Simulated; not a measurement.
Problem. Each is relaxed and computed with DFT-r²SCAN with PAW potentials. Which is the only one with a gap?
A) TaSiAs, P4/nmm (Ta on 2c, Si on 2a, As on 2c)
B) TaSi2, P6_422 (Ta on 3c, Si on 6i)
C) TiAs, CsCl type
D) BAs, P6_422 (B on 3c, As on 3d)

Solution. D, BAs, P6_422 (B on 3c, As on 3d). BAs: gap 0.67 eV (indirect); TiAs: metal; TaSiAs: metal; TaSi2: metal. Constructed cells (a structure type filled with these elements, in neither database checked): TiAs, CsCl type. Typed or built starts, not in the databases checked: BAs, P6_422 (B on 3c, As on 3d). Not the usual ambient phase: BAs, P6_422 (B on 3c, As on 3d). Standing as an ambient phase not checked: TaSiAs, P4/nmm (Ta on 2c, Si on 2a, As on 2c); TaSi2, P6_422 (Ta on 3c, Si on 6i). Unstable at this level: TiAs, CsCl type. All cells were relaxed under the symmetry of their starts (and spin orders); stability against distortions was not tested throughout. Rows with no word on spin ran without spin polarisation. Scalar-relativistic: spin–orbit coupling is off unless named, which matters more the heavier the elements.

Potentials: the earlier of the program's two PAW sets. The files were generated under PBE; for other functionals the program regenerates the frozen cores, and for LDA and PBEsol the local potential too.
